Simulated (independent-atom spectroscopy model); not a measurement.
Model calculation of the refractive index n = 1 − δ + i β from Henke atomic scattering factors, independent atoms; the tables cover 30 eV to 30 keV.

The intended calculation: TbCo₅, density 8.925 g/cm³, photon energy 524.9 eV.

Question: This was typed. What does the program do?

```yaml
formula: Tb5Co
density: 8.925   # g/cm3
photon_energy: 524.9   # eV
```

Answer: It runs and returns δ = 2.850e-03, β = 1.209e-03. The atom counts were typed in reverse order, Tb₅Co for TbCo₅. The sound input gives δ = 3.454e-03 and β = 9.161e-04.
